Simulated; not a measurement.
**How far is this BaGe3 from the hull?**

Theory: DFT PBE, scalar-relativistic, plane waves, PAW. All cells share a 420 eV cutoff and Γ-centred k meshes spaced at most about 0.3 Å⁻¹ (about 0.25 or finer for metals, 2π included). No spin polarisation.

Energies over the elements count from the elements' standard structures at the same level, with no fitted energy shifts.

All energies are static (0 K, no zero-point motion).

The competitors are the elements and 9 reference phases of this chemical system (from databases or known types, among them Ba2Ge, Ba3Ge4, Ba3Ge5, Ba5Ge3, BaGe, BaGe2, BaGe3, BaGe5), relaxed at the same level; some compounds that the Crystallography Open Database lists (Ba7Ge39) aren't among them, so the margin is a lower bound.

The candidate was reached from: random cell.

```yaml
crystal:
  lattice:
    - [6.30060, 0.00000, 0.00000]
    - [-3.15030, 5.45648, 0.00000]
    - [0.00000, 0.00000, 3.09681]
  atoms:
    - { symbol: Ba, position: [0.00000, 0.00000, 0.50000] }
    - { symbol: Ge, position: [0.50000, 0.00000, 0.50000] }
    - { symbol: Ge, position: [0.00000, 0.50000, 0.50000] }
    - { symbol: Ge, position: [0.50000, 0.50000, 0.50000] }
```

Q: Is it stable, and against what?

A: Not stable. Its formation energy is 0.333 eV/atom. The lowest competing mixture at this composition is this:

```json
{"phase": "Ge", "space group": "-", "source": "element", "share of atoms": "0.2500", "ΔE_f (eV/atom)": "-0.0032"}
{"phase": "BaGe2", "space group": "Pnma (No. 62)", "source": "Materials Project", "share of atoms": "0.7500", "ΔE_f (eV/atom)": "-0.551"}
```

The lowest database cell of Ge (-0.0032) lies slightly below the reference, hence the non-zero entry.

The mixture lies at -0.414 eV/atom, and the candidate lies at least 0.75 eV/atom above it. The candidate matches no cell in the subsets of the Crystallography Open Database and the Materials Project at hand. A phase this far over the hull is unlikely to be made.
